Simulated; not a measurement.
**How the vibrations of MnRh change with volume**

All numbers below come from DFT PBEsol, scalar-relativistic, plane waves, PAW. Plane waves to 420 eV; Γ-centred k mesh 14×14×14; Gaussian smearing of 0.20 eV. Collinear spin, site moments 3.4, 0.6 μB. Phonons by linear response, acoustic sum rule imposed.

The cell, relaxed at this level:
```
Mn Rh
1.0
     2.98784    0.00000    0.00000
     0.00000    2.98784    0.00000
     0.00000    0.00000    2.98784
Mn Rh
1 1
Direct
  0.00000 0.00000 0.00000
  0.50000 0.50000 0.50000
```

In a metal, frequencies depend on the k mesh and the smearing, soft modes most.


Task: Give the optical frequencies at Γ (cm⁻¹) at the three volumes and the mode Grüneisen parameters.

Result:
| 0.98 V | V | 1.02 V | γ | degeneracy |
| --- | --- | --- | --- | --- |
| 243 | 232 | 223 | 2.19 | 3 |

Task: What pressures hold the two strained cells, and what bulk modulus follows?

Result: 4.36 GPa at 0.98 V and -3.90 GPa at 1.02 V, so B = −dP/d ln V ≈ 207 GPa.

Wall times, where recorded: PBEsol single point (2 runs, 2 atoms), 12 to 13 s each; PBEsol cell relaxation (2 atoms), 26 s; PBEsol phonon run (3 runs), 77 s to 1.8 min each. They ran on one thread of Arm Neoverse V2. This isn't a like-for-like benchmark. The hosts were shared, so the times are rough. The program was a development build.
